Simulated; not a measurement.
The cell whose phonons are given is a generated cell of Se: the first start was made by placing the elements on the sites of a structure type, and the end was not matched to a known phase here, so it may be hypothetical. Known forms of Se include space group No. 152.

Phonons of a relaxed structure of Se by density-functional perturbation theory (low response-accuracy setting, no LO–TO term) at Γ and zone-boundary points with q components 0 or ½ of the primitive reciprocal vectors. All values below come from r2SCAN (plane waves to 500 eV, PAW, scalar-relativistic). Γ-centred k-mesh 16×16×16, Fermi–Dirac smearing 0.05 eV. The values are rounded to 5 cm⁻¹; in metals and narrow-gap cells they move by 10 % and more with mesh and smearing.

```
Se
1.0
    2.81342     0.00000     0.00000
    0.00000     2.81342     0.00000
    0.00000     0.00000     2.81342
Se
1
Direct
  0.50000   0.50000   0.50000
```

Space group Pm-3m (No. 221), AFLOW prototype A_cP1_221_a (A_h).

| q | wavenumbers (cm⁻¹; i marks imaginary) |
|---|---|
| Γ | 0 (×3) |
| X (½, 0, 0) | 80 (×2), 130 |
| M (½, ½, 0) | 115, 180 (×2) |
| R (½, ½, ½) | 210 (×3) |

No instability shows at these points (nothing beyond 15i cm⁻¹, the threshold used here). Other wavevectors were not sampled, so this does not prove stability.

No spin polarisation in the result.
